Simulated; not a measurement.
Rb2Te:
```xyz
3
Lattice="0.0000 4.2162 4.2162 4.2162 0.0000 4.2162 4.2162 4.2162 0.0000" Properties=species:S:1:pos:R:3 pbc="T T T"
Rb     2.1081     2.1081     2.1081
Rb     6.3243     6.3243     6.3243
Te     0.0000     0.0000     0.0000
```

Cartesian axes are those of the cell as given.

### Question
Give the high-frequency dielectric tensor and the Born effective charge tensors of the independent atoms from DFPT, DFT-PBEsol with PAW potentials.

### Answer

ε∞:
```
3.52  0.00  0.00
0.00  3.52  0.00
0.00  0.00  3.52
```
Z* of atom 1 (Rb), rows: field, columns: displacement, in e:
```
0.97  0.00  0.00
0.00  0.97  0.00
0.00  0.00  0.97
```
Z* of atom 3 (Te), rows: field, columns: displacement, in e:
```
-1.94   0.00   0.00
 0.00  -1.94   0.00
 0.00   0.00  -1.94
```

Static charges for comparison (Bader): Rb1 +0.72, Te3 -1.45 e. Born charges measure polarisation by displacement and can exceed these by far.

Space group Fm-3m (anti-fluorite). The first step of the workflow began from a Materials Project structure, measured or hypothetical; the Crystallography Open Database copy checked does not list it. Its standing as an ambient phase is unchecked. The cell was relaxed with PBEsol under the symmetry of its start; whether a distortion lowers the energy is not shown. Spin–orbit coupling is left out wherever it is not named.

Potentials: the later of the program's two PAW sets.
